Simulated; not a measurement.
# RaCl₂ (MoSi2-type structure)

Level of theory: DFT, PBE, scalar-relativistic, no spin polarisation; plane waves to 600 eV with PAW datasets, 8×8×8 k-mesh, Gaussian smearing of 0.05 eV; PAW files: the program's generated set soft_2.

```xyz
3
Lattice="-2.1472 2.1472 4.9373 2.1472 -2.1472 4.9373 2.1472 2.1472 -4.9373" Properties=species:S:1:pos:R:3 pbc="T T T"
Ra    0.0000    0.0000    0.0000
Cl    0.0000    0.0000    3.3720
Cl    0.0000    0.0000    6.5027
```

This is a trial structure made by placing the elements on a prototype's sites, so it needn't be the stable form.

Cell and atoms are those of this level's equilibrium.

The cell has space group I4/mmm (read at 0.01 Å). In it the stress is -0.02, -0.02, 0.00, 0.00, 0.00, 0.00 GPa and the largest force component 0.001 eV/Å. Each change below starts from this cell, without further relaxation. Stress is in GPa, positive in compression, in the order xx, yy, zz, yz, xz, xy; energies are counted from the cell above.

One atom was moved along a Cartesian axis, and these forces appeared. Which atom, and about how far?
| atom | Fx (eV/Å) | Fy | Fz |
| --- | --- | --- | --- |
| Ra1 | 0.009 | 0.000 | 0.000 |
| Cl2 | -0.024 | 0.000 | 0.001 |
| Cl3 | 0.015 | 0.000 | -0.001 |

Atom 2 (Cl) is moved by 0.02 Å along x; the energy changes by 0.2 meV per cell.

What happens when atom 3 (Cl) is moved by 0.12 Å along x?

The energy changes by 8.7 meV per cell, and the force on it along the shift is -0.145 eV/Å (−F/u = 1.21 eV/Å²). Stress: 0.04, 0.10, 0.05, 0.00, 0.28, 0.00.
| atom | Fx (eV/Å) | Fy | Fz |
| --- | --- | --- | --- |
| Ra1 | 0.058 | 0.000 | -0.013 |
| Cl2 | 0.087 | 0.000 | 0.013 |
| Cl3 | -0.145 | 0.000 | 0.000 |
In a harmonic crystal the energy would rise by −½F·u = ½ × 1.21 × 0.12² eV = 8.7 meV, which matches.

A single strain component, atoms carried along, gave the stress -0.01, -0.01, 0.00, 0.07, 0.00, 0.00. Which component, and about how large?

An engineering strain of -1 % in yz; the energy changes by 0.2 meV per cell.

What stress follows from an engineering strain of -2 % in yy, atoms carried along?

0.28, 1.10, 0.42, 0.00, 0.00, 0.00 GPa; the energy changes by 6.0 meV per cell. The gap on the mesh goes from 3.33 eV to 3.29 eV.
The change of the stress over the strain gives a clamped-atom stiffness of about 56 GPa for this component, a secant value that lies under the elastic constant in tension and over it in compression, by several per cent for each per cent of strain.
In a harmonic crystal the energy would rise by V(½Cε² − σ₀ε), with σ₀ the stress of the unstrained cell, = 6.1 meV, which matches.

All atoms and the cell are disturbed at random:
```
CELL_PARAMETERS angstrom
-2.23491 2.14105 4.96600
2.19020 -2.19618 4.97054
2.17464 2.13591 -4.98998
ATOMIC_POSITIONS crystal
Ra 0.99477 0.00421 0.99092
Cl 0.33203 0.34395 0.00023
Cl 0.67320 0.65183 0.00884
```
Give the energy change, the stress and the forces.

20.6 meV per cell; stress -0.74, 0.03, -0.86, 0.28, -0.09, 0.34 GPa. The gap on the mesh goes from 3.33 eV to 3.41 eV.
```tsv
atom	Fx (eV/Å)	Fy	Fz
Ra1	0.007	0.050	-0.088
Cl2	-0.027	0.067	0.180
Cl3	0.020	-0.117	-0.091
```

Kohn–Sham gaps of semilocal functionals lie under measured ones, often by a third or more. No spin–orbit coupling, a notable omission for heavy elements.

Time and hardware: 6 timed runs behind this (PBE single point; inputs of 3 atoms) took 10 to 48 s of wall time each (median 24 s), on 2 threads of Arm Neoverse V1. Launch command: `dft run input.yaml --threads 2 --pin off --max-ram 3072MiB --backend cpu --events-out ev --progress --plain --runs-dir out`. The hosts were shared, and the program was a development build.
